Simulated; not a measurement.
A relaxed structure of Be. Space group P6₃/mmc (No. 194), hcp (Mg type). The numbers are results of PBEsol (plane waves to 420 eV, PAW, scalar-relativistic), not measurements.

Space group P6₃/mmc (No. 194); a = b = 2.2568 Å, c = 3.5529 Å, α = β = 90.00°, γ = 120.00°

| atom | site | symmetry | x | y | z |
|---|---|---|---|---|---|
| Be | 2d | -6m2 | 0.6667 | 0.3333 | 0.2500 |

For Be, the volume per atom is 7.84 Å³ and the band gap comes out as zero (metallic). The density of states at the Fermi level comes out as about 0.038 states/eV/atom (0.05 eV Fermi–Dirac broadening, 23×23×13 k-mesh). The shortest distances is Be–Be 2.20 Å and the k-mesh comes out as 23×23×13.

No spin polarisation in the result.

The run could not lose the symmetry of its start.

It was reached from a disturbed copy of a Im-3m (No. 229) cell (bcc (W type)), against which it lies -0.10 eV/atom.
